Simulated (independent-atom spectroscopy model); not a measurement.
**Microprobe k-ratios of Al₂Mo₃C**

Material: Al₂Mo₃C, density 7.3 g/cm³ (from a DFT-relaxed cell). k-ratios are calculated against notional pure-element standards by Monte Carlo with 8000 tracks; absorption is included, secondary fluorescence is not, and H to Be give no line. Absorption of lines under 1 keV comes from tables that are poor there, so their k-ratios are uncertain by tens of per cent; lines near an edge of the matrix are ill-defined too.

Beam 10 keV at normal incidence, take-off angle 52.5°.

```
 line  mass share (%)  k-ratio  k / mass fraction  escaping fraction  mean depth (nm)
Al Kα            15.2    0.155               1.02               0.84              120
Mo Lα            81.4    0.751               0.92               0.92              110
 C Kα             3.4   0.0133               0.39               0.20              140
```

Run: 0.53 s of CPU time on 1 thread of Intel(R) Xeon(R) Processor @ 2.60GHz (shared host), peak memory 0.87 GiB. The time includes the standards where they had not yet been cached.
